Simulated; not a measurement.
LiTaO$_{3}$:
```
CELL_PARAMETERS angstrom
      2.56788     1.48256     4.59858
     -2.56788     1.48256     4.59858
      0.00000    -2.96513     4.59858
ATOMIC_POSITIONS crystal
  Li 0.28265 0.28265 0.28265
  Li 0.78265 0.78265 0.78265
  Ta 0.99953 0.99953 0.99953
  Ta 0.49953 0.49953 0.49953
  O  0.61584 0.22504 0.86513
  O  0.22504 0.86513 0.61584
  O  0.86513 0.61584 0.22504
  O  0.11584 0.36513 0.72504
  O  0.72504 0.11584 0.36513
  O  0.36513 0.72504 0.11584
```

Relaxed with r²SCAN. Special points in fractions of this cell's reciprocal vectors: Γ (0.000, 0.000, 0.000); T (0.500, 0.500, 0.500); H2 (0.764, 0.236, 0.500); H0 (0.500, -0.236, 0.236); L (0.500, 0.000, 0.000); S0 (0.368, -0.368, 0.000); S2 (0.632, 0.000, 0.368); F (0.500, 0.000, 0.500).

**Question.** List the band energies nearest the valence-band maximum at these points for r²SCAN in a plane-wave PAW code.

**Answer.** In eV from the valence-band maximum; about four levels below and three above (degenerate sets whole), none deeper than 8.9 eV; points with the same levels are listed once.

```
k                           below                          above
--  -----------------------------  -----------------------------
Γ   -0.51 -0.51 -0.37 -0.03 -0.03                 4.36 4.36 4.69
T         -0.30 -0.30 -0.30 -0.30  5.74 5.74 6.01 6.01 6.01 6.01
H2        -0.70 -0.70 -0.31 -0.31            4.89 4.89 5.75 5.75
L         -0.35 -0.35 -0.25 -0.25            5.13 5.13 5.82 5.82
S0        -0.83 -0.51 -0.45 -0.15                 4.54 5.06 5.73
F         -0.90 -0.58 -0.45 -0.26                 4.41 5.03 5.63
```

Space group R3c. The cell was relaxed with r²SCAN under the symmetry of its start; of distortions, only those at the zone centre were tested. The run is not spin-polarised. Scalar-relativistic: spin–orbit coupling is off unless named, which matters more the heavier the elements.

Potentials: the earlier of the program's two PAW sets. The files were generated under PBE; for other functionals the program regenerates the frozen cores, and for LDA and PBEsol the local potential too.
